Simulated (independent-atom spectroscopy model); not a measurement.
**Neutron scattering length density of Li₆MgBr₈**

Material: Li₆MgBr₈, density 3.599 g/cm³ (from a DFT-relaxed cell). Calculated from tabulated bound coherent scattering lengths (real part) and cross sections, with absorption scaled as 1/v; nuclear scattering only.

Input settings:

```yaml
task: "neutron"
elements: ["Li", "Mg", "Br"]
counts: [6, 1, 8]
density: 3.599   # g/cm^3
wavelength: 1.798   # A
hydrogen: "none present"
```

Wavelength 1.798 Å.

```
Scattering length density                                : 1.48 × 10⁻⁶ Å⁻²
Critical q                                               : 0.00864 Å⁻¹
Absorption coefficient                                   : 1.47 cm⁻¹
Incoherent coefficient                                   : 0.0197 cm⁻¹
N × coherent cross section (no crystal structure)        : 0.162 cm⁻¹
1/e length, absorption and incoherent                    : 6.71 mm
X-ray scattering length density at Cu Kα (rₑNΣf₁, Henke) : 26.4 × 10⁻⁶ Å⁻²
```
